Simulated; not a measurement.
# Property card for NdC2

NdC2:
```cif
data_C2Nd
_chemical_formula_sum 'C2 Nd1'
_space_group_name_H-M_alt 'P 1'
_space_group_IT_number 1
_cell_length_a 4.20558
_cell_length_b 4.20558
_cell_length_c 4.20558
_cell_angle_alpha 125.542
_cell_angle_beta 125.542
_cell_angle_gamma 80.642
loop_
_space_group_symop_operation_xyz
  'x, y, z'
loop_
_atom_site_label
_atom_site_type_symbol
_atom_site_fract_x
_atom_site_fract_y
_atom_site_fract_z
_atom_site_occupancy
C1 C 0.39973 0.39973 0.00000 1
C2 C 0.60027 0.60027 0.00000 1
Nd1 Nd 0.00000 0.00000 0.00000 1
```
Starting moments (μB, in the order of the atoms C C Nd): 0.0 0.0 3.3.

Space group I4/mmm (No. 139), MoSi2 or CaC2 type; conventional cell a = b = 3.848 Å, c = 6.413 Å, α = β = γ = 90.00°.

Method: plane-wave PAW r²SCAN. Geometry: relaxed at this level of theory. Other levels are named where they apply.

**Cell and energy**

| Property | Result |
|---|---|
| Volume per atom | 15.83 Å³ |
| Density | 5.88 g/cm³ |

**Electronic structure**

| Item | Value |
|---|---|
| Electronic character | metallic (no gap) |
| Density of states at the Fermi level | 0.58 states/eV per atom (mean over ±0.08 eV) |

**Magnetism**

| Property | Result |
|---|---|
| Magnetic order | ferromagnetic |
| Net moment | 1.10 μB per atom |

The workflow started from an entry of the Crystallography Open Database (COD). Its standing as an ambient phase is unchecked. Symmetry was held in the r²SCAN relaxation; whether a distortion lowers the energy is not shown. Spin order of the final state: ferromagnetic, the only order run, not a proven ground state. The cell computed holds one magnetic atom, so no antiferromagnetic order was within reach. The 4f shell is in the valence, and the state reached may lie above the lowest one. Other orbital occupations within this spin state were not tried. No Hubbard U is applied. Scalar-relativistic: spin–orbit coupling is off unless named, which matters more the heavier the elements.

Potentials: the later of the program's two PAW sets.
